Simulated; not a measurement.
GaP:
```cif
data_Ga4P4
_chemical_formula_sum 'Ga4 P4'
_space_group_name_H-M_alt 'F-43m'
_space_group_IT_number 216
_space_group_name_Hall 'F -4 2 3'
_cell_length_a 5.43887
_cell_length_b 5.43887
_cell_length_c 5.43887
_cell_angle_alpha 90.000
_cell_angle_beta 90.000
_cell_angle_gamma 90.000
loop_
_atom_site_label
_atom_site_type_symbol
_atom_site_symmetry_multiplicity
_atom_site_Wyckoff_symbol
_atom_site_fract_x
_atom_site_fract_y
_atom_site_fract_z
_atom_site_occupancy
Ga1 Ga 4 a 0.00000 0.00000 0.00000 1
P1 P 4 c 0.25000 0.25000 0.25000 1
```
(The calculation used a cell of 2 atoms; values per cell refer to that cell.)

Relaxed with PBEsol.

Question: Give the optical modes at the zone centre with their infrared activity from DFPT, PBEsol in a plane-wave PAW code.

Answer: Transverse frequencies, without the LO–TO term; a row sums one degenerate level.

| ω (cm⁻¹) | degeneracy | IR ((D/Å)²/amu) | activity | symmetry |
|---|---|---|---|---|
| 357 | 3 | 14.37 | IR | T2 |

Question: How high does the top mode go among those that the LO–TO term moves?

Answer: 389 cm⁻¹ for q along x.

The PBEsol relaxation kept the symmetry of its start. Spin–orbit coupling is left out wherever it is not named.

Potentials: the earlier of the program's two PAW sets. The files were generated under PBE; for other functionals the program regenerates the frozen cores, and for LDA and PBEsol the local potential too.
